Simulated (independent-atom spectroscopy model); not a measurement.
## X-ray reflectivity of GaN / Bi₂Se₃ / Sc / SrTiO₃ / GaAs

Simulated: specular X-ray reflectivity by Parratt recursion with Névot-Croce roughness and Henke factors; no beam divergence or background; θ is the grazing angle of incidence, not 2θ. Photon energy 6930.3 eV; layers from the top.

| layer | density (g/cm³) | thickness (nm) | roughness of its top (nm) |
| --- | --- | --- | --- |
| GaN | 5.6 | 3.45 | 0.74 |
| Bi₂Se₃ | 6.54 | 3.47 | 0.45 |
| Sc | 2.79 | 3.84 | 0.54 |
| SrTiO₃ | 4.98 | 2.44 | 0.62 |
| GaAs | 5.32 | substrate | 0.81 |

(θ (°), log₁₀ R): (0.100, -0.01), (0.150, -0.02), (0.200, -0.03), (0.250, -0.05), (0.300, -0.08), (0.350, -0.32), (0.400, -0.87), (0.450, -0.85), (0.500, -0.94), (0.550, -1.11), (0.600, -1.33), (0.650, -1.63), (0.700, -2.02), (0.750, -2.58), (0.800, -3.60), (0.850, -4.05), (0.900, -3.19), (0.950, -2.94), (1.000, -2.89), (1.050, -2.94), (1.100, -3.08), (1.150, -3.27), (1.200, -3.51), (1.250, -3.75), (1.300, -3.92), (1.350, -4.02), (1.400, -4.11), (1.450, -4.25), (1.500, -4.50), (1.550, -4.93), (1.600, -5.60), (1.650, -5.26), (1.700, -4.77), (1.750, -4.51), (1.800, -4.39), (1.850, -4.35), (1.900, -4.38), (1.950, -4.47), (2.000, -4.62), (2.050, -4.83)

The reflectivity stays below one half from 0.35° on. Away from its ends the grid shows 3 minima deeper than 0.02 in log₁₀ R, and log₁₀ R is -4.8 at 2.05°.
